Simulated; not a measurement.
Relaxed MgS (rock salt):

```yaml
crystal:
  lattice:
    - [0.00000, 5.12917, 5.12917]
    - [2.56459, 0.00000, 2.56459]
    - [2.56459, 2.56459, 0.00000]
  atoms:
    - { symbol: Mg, position: [0.25000, 0.50000, 0.50000] }
    - { symbol: Mg, position: [0.75000, 0.50000, 0.50000] }
    - { symbol: S, position: [0.00000, 0.00000, 0.00000] }
    - { symbol: S, position: [0.50000, 0.00000, 0.00000] }
```

The atoms are displaced by Q × the pattern below (from a DFPT mode at L = (0.5, 0.0, 0.0), largest move 1; Q in Å), at fixed cell. (q is in reciprocal vectors of the primitive cell; the cell shown is doubled to hold the pattern.)

```tsv
atom	x	y	z
S3	0.577	-0.577	-0.577
S4	-0.577	0.577	0.577
```

Atoms not listed stay in place.

These are LDA (plane waves to 420 eV, PAW, scalar-relativistic) values and carry that method's errors. k mesh 11×11×11 (Γ-centred), Fermi-Dirac smearing 0.05 eV. E stands for the smeared free energy. MgS was relaxed with its symmetry unable to fall. The relaxation of MgS began in Pnma and ended in this group. The zero of ΔE is the undisplaced structure.

```
Q (Å)    ΔE (meV/cell)
-------  -------------
-0.2800            834
-0.2333            578
-0.1867            369
-0.1400            208
-0.0933       withheld
-0.0467             23
0.0000               0
0.0467              23
0.0933        withheld
0.1400             208
0.1867             369
0.2333             578
0.2800             834
```

### Question
Fit an even polynomial form (powers 2, 4) to the given rows and predict ΔE at Q = 0.0933.

### Answer
Least squares on the 11 given rows: ΔE = (10570)·Q² + (865.9)·Q⁴, in meV/cell with Q in Å; root-mean-square residual 0.3 meV/cell. At 0.0933 the fit gives 92 meV/cell; the calculation gives 92 meV/cell, the same to the digits shown. The quadratic term alone would give 92 meV/cell.

(A displaced cell: forces are minus the slopes of the energy, force constants its curvatures, and phonons follow from these.)
